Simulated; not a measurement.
Simulated powder pattern, Ag Kα, λ = 0.560885 Å (kinematic, ideal powder, no thermal factors, no anomalous dispersion; the 30 strongest lines at most, above 1 %, up to 2θ = 30°):

```json
[
 {"2θ (°)": "5.74", "I/Imax (%)": "9.3"},
 {"2θ (°)": "8.97", "I/Imax (%)": "29"},
 {"2θ (°)": "10.94", "I/Imax (%)": "9.9"},
 {"2θ (°)": "11.04", "I/Imax (%)": "5.9"},
 {"2θ (°)": "11.31", "I/Imax (%)": "100"},
 {"2θ (°)": "11.50", "I/Imax (%)": "43"},
 {"2θ (°)": "13.80", "I/Imax (%)": "9.4"},
 {"2θ (°)": "13.94", "I/Imax (%)": "20"},
 {"2θ (°)": "14.10", "I/Imax (%)": "4.7"},
 {"2θ (°)": "15.90", "I/Imax (%)": "7.9"},
 {"2θ (°)": "16.48", "I/Imax (%)": "13"},
 {"2θ (°)": "17.02", "I/Imax (%)": "19"},
 {"2θ (°)": "17.22", "I/Imax (%)": "15"},
 {"2θ (°)": "18.00", "I/Imax (%)": "6.0"},
 {"2θ (°)": "18.11", "I/Imax (%)": "39"},
 {"2θ (°)": "18.40", "I/Imax (%)": "12"},
 {"2θ (°)": "19.27", "I/Imax (%)": "7.6"},
 {"2θ (°)": "20.59", "I/Imax (%)": "17"},
 {"2θ (°)": "20.96", "I/Imax (%)": "5.3"},
 {"2θ (°)": "21.56", "I/Imax (%)": "4.8"},
 {"2θ (°)": "21.98", "I/Imax (%)": "5.0"},
 {"2θ (°)": "22.51", "I/Imax (%)": "8.3"},
 {"2θ (°)": "24.87", "I/Imax (%)": "4.6"},
 {"2θ (°)": "26.01", "I/Imax (%)": "4.8"},
 {"2θ (°)": "26.76", "I/Imax (%)": "8.6"},
 {"2θ (°)": "27.13", "I/Imax (%)": "4.7"},
 {"2θ (°)": "27.60", "I/Imax (%)": "4.4"},
 {"2θ (°)": "28.33", "I/Imax (%)": "7.8"},
 {"2θ (°)": "28.36", "I/Imax (%)": "7.9"},
 {"2θ (°)": "29.70", "I/Imax (%)": "12"}
]
```

The pattern belongs to a structure relaxed with plane-wave PAW r²SCAN.

The compound is GeSe.

Problem. Give the crystal system and the lattice parameters.

Solution. orthorhombic, Pnma; a = 11.198 Å, b = 3.789 Å, c = 4.670 Å.

Symmetry was held in the r²SCAN relaxation. A crystal of weakly bound layers computed without a dispersion correction: the cell and the soft elastic constants depend strongly on that.

Potentials: the earlier of the program's two PAW sets.
